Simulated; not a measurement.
## What moves the field gradients of LiSb3P2O10?

Cell of run 1: a Materials Project structure (computed, not necessarily an observed phase), taken as it stands.

```yaml
crystal:
  lattice:
    - [5.29698, 0.00000, 0.00000]
    - [0.53553, 6.68509, 0.00000]
    - [2.37291, 2.44705, 6.10862]
  atoms:
    - { symbol: Li, position: [0.11060, 0.51347, 0.99838] }
    - { symbol: Sb, position: [0.44027, 0.58500, 0.33738] }
    - { symbol: Sb, position: [0.98486, 0.98680, 0.03478] }
    - { symbol: Sb, position: [0.61550, 0.83489, 0.76556] }
    - { symbol: P, position: [0.35002, 0.06967, 0.38082] }
    - { symbol: P, position: [0.71104, 0.38047, 0.70851] }
    - { symbol: O, position: [0.27778, 0.00141, 0.63492] }
    - { symbol: O, position: [0.63951, 0.13198, 0.84328] }
    - { symbol: O, position: [0.41316, 0.31640, 0.25692] }
    - { symbol: O, position: [0.75577, 0.42531, 0.46124] }
    - { symbol: O, position: [0.95560, 0.44715, 0.74194] }
    - { symbol: O, position: [0.77947, 0.71451, 0.05234] }
    - { symbol: O, position: [0.28059, 0.75028, 0.04130] }
    - { symbol: O, position: [0.46403, 0.51075, 0.78695] }
    - { symbol: O, position: [0.12441, 0.99642, 0.32728] }
    - { symbol: O, position: [0.61309, 0.94590, 0.31631] }
```

Atom numbers follow the list; atoms alike are taken as one site, whose name carries the number of the first.

All runs are DFT with the program (plane waves and PAW, scalar-relativistic unless spin–orbit coupling is named, Γ-centred meshes, Fermi–Dirac smearing where given) in this cell.

Run 1: PBE, atoms as given; 420 eV, 4×4×4 k-points, smearing 0.02 eV.
Run 2: r2SCAN, atoms as given; 500 eV, 4×4×4 k-points, smearing 0.02 eV.
Run 3: PBE, atoms as given; 550 eV, 4×4×4 k-points, smearing 0.02 eV.

```
run  Sb2 V_zz (η)  Sb3 V_zz (η)  Sb4 V_zz (η)  O16 V_zz (η)
  1  -21.7 (0.32)   24.0 (0.94)  -30.2 (0.11)  10.27 (0.42)
  2             ?             ?             ?             ?
  3  -21.7 (0.32)   24.0 (0.94)  -30.2 (0.11)  10.29 (0.42)
```

V_zz in 10²¹ V/m²; 4 of the 16 sets of like atoms are followed.

(1) Estimate the row of run 2.

## Answers

(1) Sb2: -23.9 (0.27); Sb3: -25.0 (0.97); Sb4: -32.6 (0.10); O16: 10.58 (0.42). It lies nearest to run 3, from whose tensors on these sites it differs by 2.38 at most (largest principal value of the difference, on Sb2). Taken one at a time, the functional (r2SCAN with its higher cutoff) moves the tensors on these sites by up to 2.38 (largest principal value of the change, on Sb2), the cutoff by 0.02. On some sites the largest principal value moves to another axis from run to run, and the sign of V_zz can flip with it. On Sb3 η is near 1, so the change of sign is little more than a relabelling of axes.

Without spin–orbit coupling (the program notes it for Sb) the gradients can shift by some per cent, and by up to a factor of two, as the program warns. With these PAW files V_zz is typically within 2 to 3 % of all-electron values, but misses above 10 % occur on Sb. In runs 1, 2, 3 the atoms aren't at the calculated equilibrium (largest force 0.26, 0.71, 0.26 eV/Å).

Cost: 3 timed runs behind this (inputs of 16 atoms) needed 1.7 to 2.9 min of wall time each, on one thread of Arm Neoverse V2. Launch command: `dft run input.yaml --threads 1 --pin off --max-ram 2560MiB --backend cpu --events-out ev --progress --plain --runs-dir out`. The hosts were shared, and the program was a development build.
